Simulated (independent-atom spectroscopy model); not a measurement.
Calculated: specular X-ray reflectivity by Parratt recursion with Névot-Croce roughness and Henke factors; no beam divergence or background; θ is the grazing angle of incidence, not 2θ. Photon energy 6930.3 eV (λ = 1.7890 Å).

Task: A film of HfO₂ lies on InP (density 4.81 g/cm³, roughness 0.42 nm). What thickness, density and surface roughness give this curve?

(θ (°), log₁₀ R): (0.100, -0.02), (0.150, -0.03), (0.200, -0.04), (0.250, -0.05), (0.300, -0.07), (0.350, -0.10), (0.400, -0.15), (0.450, -0.33), (0.500, -0.97), (0.550, -1.37), (0.600, -1.28), (0.650, -1.64), (0.700, -2.38), (0.750, -2.27), (0.800, -2.08), (0.850, -2.25), (0.900, -2.80), (0.950, -3.48), (1.000, -2.94), (1.050, -2.79), (1.100, -2.97), (1.150, -3.57), (1.200, -4.64), (1.250, -3.66), (1.300, -3.42), (1.350, -3.55), (1.400, -4.06), (1.450, -6.30), (1.500, -4.41), (1.550, -4.03), (1.600, -4.07), (1.650, -4.42), (1.700, -5.25), (1.750, -5.09), (1.800, -4.63), (1.850, -4.56), (1.900, -4.76), (1.950, -5.20), (2.000, -5.43), (2.050, -5.16)

Result: The curve was made with thickness 18.5 nm, density 8.91 g/cm³ and roughness 0.94 nm. In a fit the fringe spacing fixes the thickness, the fringe contrast, and the critical angle where the film's is the higher one, the density, and the decay at high angle the roughness. Three successive clear minima on this grid, from 1.45° to 2°, give λ/(2Δsin θ) ≈ 19 nm without a refraction correction.
